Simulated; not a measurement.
NaCeGe, settings compared

Run with:

```bash
dft run input.yaml --threads 1 --pin off --max-ram 2560MiB --backend cpu --events-out ev --progress --plain --runs-dir out
```

The input file (plane waves):

```yaml
crystal:
  lattice:
    - [-2.371666, 3.88198, 4.039126]
    - [4.743332, 0.0, 0.0]
    - [2.371666, 3.88198, -4.039126]
  atoms:
    - { symbol: Na, position: [0.5913, 0.5913, 0.4087] }
    - { symbol: Na, position: [0.2201, 0.7201, 0.7799] }
    - { symbol: Ge, position: [0.64643, 0.32323, 0.99997] }
    - { symbol: Ge, position: [3.0e-05, 0.32323, 0.35357] }
    - { symbol: Ce, position: [0.2028, 0.0, 0.2028] }
    - { symbol: Ce, position: [0.7972, 0.0, 0.7972] }
  symmetry: { tolerance: 0.0003 }
kpoints:
  mp_grid: { grid: [5, 5, 5], shift: [0, 0, 0] }
magnetization:
  spin_polarized: false
scf:
  occupations: { method: gaussian, width: 0.0493 }
hamiltonian:
  pseudopotentials: { kind: paw }
  xc: pbe
basis:
  ecutwfc: 420
output:
  forces: true
  stress: true
  eigenvalues: true
relax:
  max_steps: 40
  cell: {}
```

Origin of the cell: a known structure type with other elements, at an estimated volume, so it need not be a known compound.

Output of this run (shortened):

```
SCF iter   1: F=—  HF=-24713.013675 eV  Δρ=1.77e-2  dr2=4.97e-1
SCF iter   2: F=—  HF=-24712.994512 eV  Δρ=9.72e-3  dr2=1.66e-1  defer=85
SCF iter   3: F=—  HF=-24712.988671 eV  Δρ=2.50e-3  dr2=1.17e-2  defer=101
SCF iter   4: F=—  HF=-24712.985603 eV  Δρ=1.46e-3  dr2=3.09e-3  defer=101
SCF iter   5: F=—  HF=-24712.985250 eV  Δρ=1.12e-3  dr2=1.42e-3  defer=101
SCF iter   6: F=—  HF=-24712.984733 eV  Δρ=4.74e-4  dr2=4.23e-4  defer=101
SCF iter   7: F=—  HF=-24712.984691 eV  Δρ=2.92e-4  dr2=1.13e-4  defer=101
SCF iter   8: F=—  HF=-24712.984665 eV  Δρ=9.44e-5  dr2=1.44e-5  defer=101
SCF iter   9: F=—  HF=-24712.984652 eV  Δρ=4.82e-5  dr2=3.56e-6  defer=101
SCF iter  10: F=—  HF=-24712.984652 eV  Δρ=1.38e-5  dr2=3.28e-7  defer=101
SCF iter  11: F=-24712.984652 eV  HF=-24712.984652 eV  Δρ=4.70e-6  dr2=4.77e-8
relax step   1: F+E_penalty+E_count = -24712.984652 eV  Δ(F+E_penalty+E_count) = +0.000e0 eV  max|allowed force component| = 3.599e-1 eV/Å  Δτ_max = 0.0000 Å  P = +6.688 GPa  Ω = 148.749 Å³ […]
relax step   2: F+E_penalty+E_count = -24713.443345 eV  Δ(F+E_penalty+E_count) = -4.587e-1 eV  max|allowed force component| = 2.093e-1 eV/Å  Δτ_max = 0.0569 Å  P = +1.016 GPa  Ω = 164.317 Å³ […]
relax step   3: F+E_penalty+E_count = -24713.489957 eV  Δ(F+E_penalty+E_count) = -4.661e-2 eV  max|allowed force component| = 2.515e-1 eV/Å  Δτ_max = 0.0592 Å  P = -0.073 GPa  Ω = 167.686 Å³ […]
relax step   4: F+E_penalty+E_count = -24713.478980 eV  Δ(F+E_penalty+E_count) = +1.098e-2 eV  max|allowed force component| = 1.060e0 eV/Å  Δτ_max = 0.1952 Å  P = +0.092 GPa  Ω = 169.839 Å³ […]
relax step   5: F+E_penalty+E_count = -24713.552393 eV  Δ(F+E_penalty+E_count) = -6.244e-2 eV  max|allowed force component| = 1.682e-1 eV/Å  Δτ_max = 0.0976 Å  P = -0.197 GPa  Ω = 167.683 Å³ […]
[… 18 lines left out …]
relax step  24: F+E_penalty+E_count = -24713.673469 eV  Δ(F+E_penalty+E_count) = -3.790e-3 eV  max|allowed force component| = 3.715e-2 eV/Å  Δτ_max = 0.0414 Å  P = +0.051 GPa  Ω = 172.522 Å³ […]
relax step  25: F+E_penalty+E_count = -24713.676088 eV  Δ(F+E_penalty+E_count) = -2.619e-3 eV  max|allowed force component| = 2.214e-2 eV/Å  Δτ_max = 0.0333 Å  P = +0.018 GPa  Ω = 172.524 Å³ […]
relax step  26: F+E_penalty+E_count = -24713.676617 eV  Δ(F+E_penalty+E_count) = -5.288e-4 eV  max|allowed force component| = 8.048e-3 eV/Å  Δτ_max = 0.0296 Å  P = -0.043 GPa  Ω = 172.863 Å³ […]
relax step  27: F+E_penalty+E_count = -24713.676759 eV  Δ(F+E_penalty+E_count) = -1.416e-4 eV  max|allowed force component| = 2.873e-3 eV/Å  Δτ_max = 0.0076 Å  P = +0.002 GPa  Ω = 172.650 Å³ […]
relax step  28: F+E_penalty+E_count = -24713.677259 eV  Δ(F+E_penalty+E_count) = -5.002e-4 eV  max|allowed force component| = 2.718e-3 eV/Å  Δτ_max = 0.0000 Å  P = +0.009 GPa  Ω = 172.650 Å³  stress off target by 1.58e-2 GPa […]
SCF 28 converged in 10 iterations: F = -24713.677259 eV  dr2 = 4.24e-11
basis re-selected at this cell: Δ(F+E_penalty+E_count) = -5.002e-4 eV, ΔP = +0.007 GPa vs the last step (what re-selecting the basis moved, of the pressure what is left beyond the Pulay corre […]
SCF converged after 10 iterations
Free energy (F): -24713.677259 eV
Harris-Foulkes:  -24713.677259 eV  (|F-HF|=2.18e-11)
Internal energy: -24713.661441 eV  (E = F + TS)
E sigma→0 (E₀):  -24713.669350 eV
Entropy (-TS):   -0.015818 eV (-2.636 meV/atom)
Fermi energy:    7.807936 eV
--- Per-component energies (eV) ---
  E_band       = -831.016423
  E_kinetic    = 1203.389380
  E_local      = -9048.629486  (includes V_loc(G=0)·N_el)
  E_nonlocal   = 985.671465
  E_hartree    = 3690.051435
  E_xc         = -673.110446
  E_vxc        = -721.739962  (∫ρ·V_xc dr)
  E_paw        = -15521.473738  (= ΣΔE_a)
  E_vpaw       = -629.811091  (= ΣTr[D̂ρ^β])
  E_aug_tail   = 0.000546  (compensation charges beyond the density's cutoff)
  E_ewald      = -5349.560598
  E_smearing   = -0.015818  (= −TS)
  Σ components = -24713.677259   (vs F -24713.677259, Δ=0.00e0)
--- Forces (eV/Å), atoms counted from 1 ---
  atom   1  Na     0.000000     0.000000    -0.000578
  atom   2  Na     0.000000    -0.000000     0.000761
  atom   3  Ge     0.000000    -0.001036     0.000238
  atom   4  Ge     0.000000     0.001036     0.000238
  atom   5  Ce     0.000000     0.002718    -0.000331
  atom   6  Ce     0.000000    -0.002718    -0.000331
  max |Σ_I F_I| component: 2.63e-6 eV/Å
--- Stress (GPa, compression-positive) ---
        0.004049      -0.000000      -0.000000
       -0.000000       0.015814      -0.000000
       -0.000000      -0.000000       0.005746
  P = ⅓ Tr σ = 0.0085 GPa (0.085 kbar)
--- Relaxed structure (26 steps of the walk, 23 accepted, 2 SCFs on fresh bases) ---
  F+E_penalty+E_count = -24713.677259 eV   max|allowed force component| = 2.718e-3 eV/Å   (the final SCF, on the basis selected at the relaxed cell)
  cell:  # Å, volume = 172.6498 Å³
    - [-2.405211, 4.785637, 3.749844]
    - [4.810421, -6.501e-17, 0.0]
    - [2.405211, 4.785637, -3.749844]
  atoms:
    - { symbol: Na, position: [0.567820, 0.567820, 0.432180] }
    - { symbol: Na, position: [0.310430, 0.810430, 0.689570] }
    - { symbol: Ge, position: [0.643676, 0.279503, 1.084669] }
    - { symbol: Ge, position: [-0.084669, 0.279503, 0.356324] }
    - { symbol: Ce, position: [0.161200, 0.010302, 0.140596] }
    - { symbol: Ce, position: [0.859404, 0.010302, 0.838800] }
```

The same input was run again with these changes:

1. `kpoints.mp_grid.grid` [5, 5, 5] → [8, 8, 8]
2. `magnetization` { spin_polarized: false } → { spin_polarized: true } (starts: flip); typed moments: none
3. `basis.xc_grid` default → 4

```
 run          end  SCF iterations  volume (Å³/atom)  max force component (eV/Å)  moment (μB)  ΔE(σ→0) (meV/atom)
base    converged             308             28.77                       0.003            –                   0
   1  cut by time             245                 –                           –            –                   –
   2  cut by time             341                 –                           –            –                   –
   3  cut by time             204                 –                           –            –                   –
```

Energies are compared only where functional, datasets, charge and starting cell are the same.

Caveats of the base run: f shells without a U or exact exchange are poorly placed; no spin polarisation, so a magnetic state may lie lower; no spin-orbit coupling, though heavy elements are present; the k mesh is coarse if the cell is a metal; the relaxation held the start's symmetry, so the end may be a saddle point.

The base run took 330 s of wall time on 1 CPU thread(s) of a shared host, from the program's own first density.
